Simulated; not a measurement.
An input and the part of its output that reports the observables at the nuclei.

The start is a refined structure from the COD.

```yaml
crystal:
  lattice:
    - [6.8497, 0.0, 0.0]
    - [2.7620007153, 6.7552657726, 0.0]
    - [2.2034079377, -0.3096923268, 12.5538374361]
  atoms:
    - { symbol: Cs, position: [0.31695, 0.84855, 0.08684] }
    - { symbol: Cs, position: [0.68305, 0.15145, 0.91316] }
    - { symbol: Cs, position: [0.5674, 0.66851, 0.64596] }
    - { symbol: Cs, position: [0.4326, 0.33149, 0.35404] }
    - { symbol: Ru, position: [0.19445, 0.3058, 0.70669] }
    - { symbol: Ru, position: [0.80555, 0.6942, 0.29331] }
    - { symbol: C, position: [0.8814, 0.5795, 0.8588] }
    - { symbol: C, position: [0.1186, 0.4205, 0.1412] }
    - { symbol: C, position: [0.0999, 0.58, 0.8748] }
    - { symbol: C, position: [0.9001, 0.42, 0.1252] }
    - { symbol: "N", position: [0.1191, 0.1713, 0.6224] }
    - { symbol: "N", position: [0.8809, 0.8287, 0.3776] }
    - { symbol: Cl, position: [0.25347, 0.04584, 0.82817] }
    - { symbol: Cl, position: [0.74653, 0.95416, 0.17183] }
    - { symbol: Cl, position: [0.55844, 0.17712, 0.62731] }
    - { symbol: Cl, position: [0.44156, 0.82288, 0.37269] }
    - { symbol: Cl, position: [0.12443, 0.59041, 0.59996] }
    - { symbol: Cl, position: [0.87557, 0.40959, 0.40004] }
    - { symbol: O, position: [0.0686, 0.0775, 0.5729] }
    - { symbol: O, position: [0.9314, 0.9225, 0.4271] }
    - { symbol: O, position: [0.8945, 0.444, 0.7921] }
    - { symbol: O, position: [0.1055, 0.556, 0.2079] }
    - { symbol: O, position: [0.2651, 0.4592, 0.8128] }
    - { symbol: O, position: [0.7349, 0.5408, 0.1872] }
    - { symbol: O, position: [0.107, 0.688, 0.9428] }
    - { symbol: O, position: [0.893, 0.312, 0.0572] }
    - { symbol: O, position: [0.7139, 0.6972, 0.9057] }
    - { symbol: O, position: [0.2861, 0.3028, 0.0943] }
kpoints:
  mp_grid: { grid: [6, 5, 3] }
scf:
  occupations: { method: fermi_dirac, width: 0.05 }
hamiltonian:
  xc: pbe
  pseudopotentials: { kind: paw }
output:
  forces: true
  stress: true
  populations: true
  efg:
    quadrupole_moments_barn: { Cs: -0.00343, Ru: 0.079, "N": 0.02044, Cl: -0.08112, O: -0.02558 }
    contact_densities: true
  write_density: true
  write_potential: true
  elf: true
  volumetric_format: npy
relax:
  f_tol: 0.02
  max_steps: 60
```

```sh
dft run input.yaml --threads 4 --pin off --max-ram 8192MiB --backend cpu --events-out ev --progress --plain --runs-dir out
```

The run relaxes the ions first, and the block belongs to the relaxed positions.

Of the output, the block on the nuclei alone is shown; the set-up, the SCF iterations, energies, forces and stress are cut. One atom of each set with nearly equal values is shown.

```
--- PAW observables at the nuclei: V_zz in 10²¹ V/m², potentials from the cell's mean, atoms counted from 1 ---
  atom   1  Cs V_zz =    -4.800287   η = 0.2829   by run symmetry: allowed   C_q = +0.3981 MHz
            electrostatic potential = -9372.841637 V   contact ρ = 1900599.840603 e/Å³
  atom   3  Cs V_zz =    +3.168175   η = 0.6597   by run symmetry: allowed   C_q = -0.2628 MHz
            electrostatic potential = -9372.620061 V   contact ρ = 1900601.423526 e/Å³
  atom   5  Ru V_zz =    +4.915108   η = 0.2724   by run symmetry: allowed   C_q = +9.3889 MHz
            electrostatic potential = -6784.174183 V   contact ρ = 719479.349477 e/Å³
  atom   7  C  V_zz =    +2.933810   η = 0.6860   by run symmetry: allowed
            electrostatic potential = -409.057925 V   contact ρ = 867.834742 e/Å³
  atom   9  C  V_zz =    +2.922189   η = 0.7144   by run symmetry: allowed
            electrostatic potential = -409.071025 V   contact ρ = 867.828239 e/Å³
  atom  11  N  V_zz =    -1.957523   η = 0.1611   by run symmetry: allowed   C_q = -0.9675 MHz
            electrostatic potential = -506.724547 V   contact ρ = 1418.347967 e/Å³
  atom  13  Cl V_zz =   +21.215829   η = 0.0707   by run symmetry: allowed   C_q = -41.6143 MHz
            electrostatic potential = -1774.462367 V   contact ρ = 24095.441996 e/Å³
  atom  15  Cl V_zz =   +19.568395   η = 0.1149   by run symmetry: allowed   C_q = -38.3829 MHz
            electrostatic potential = -1774.275720 V   contact ρ = 24095.335605 e/Å³
  atom  17  Cl V_zz =   +19.477529   η = 0.0063   by run symmetry: allowed   C_q = -38.2046 MHz
            electrostatic potential = -1774.361181 V   contact ρ = 24095.354813 e/Å³
  atom  19  O  V_zz =    +8.566601   η = 0.0679   by run symmetry: allowed   C_q = -5.2986 MHz
            electrostatic potential = -615.944687 V   contact ρ = 2161.799520 e/Å³
  atom  21  O  V_zz =   +10.124662   η = 0.2566   by run symmetry: allowed   C_q = -6.2623 MHz
            electrostatic potential = -618.362918 V   contact ρ = 2157.781956 e/Å³
  atom  23  O  V_zz =   +10.120889   η = 0.2718   by run symmetry: allowed   C_q = -6.2600 MHz
            electrostatic potential = -618.491915 V   contact ρ = 2157.692304 e/Å³
  atom  25  O  V_zz =   -14.239798   η = 0.0179   by run symmetry: allowed   C_q = +8.8076 MHz
            electrostatic potential = -619.418260 V   contact ρ = 2158.167490 e/Å³
  atom  27  O  V_zz =   -13.752536   η = 0.1370   by run symmetry: allowed   C_q = +8.5062 MHz
            electrostatic potential = -619.369467 V   contact ρ = 2158.004924 e/Å³
```

The relaxation (9 steps) took 16 min of wall time (63 min of CPU time) and 3.7 GiB at its peak, on 4 threads of Arm Neoverse N1 (aarch64; 8 cores open to the job, memory cap 8.0 GiB, no GPU), a shared host with a load of 0.8 a core.

Without spin–orbit coupling (the program notes it for Cs and Ru) the gradients can shift by some per cent, and by up to a factor of two, as the program warns. With these PAW files V_zz is typically within 2 to 3 % of all-electron values, but misses above 10 % occur on Ru.
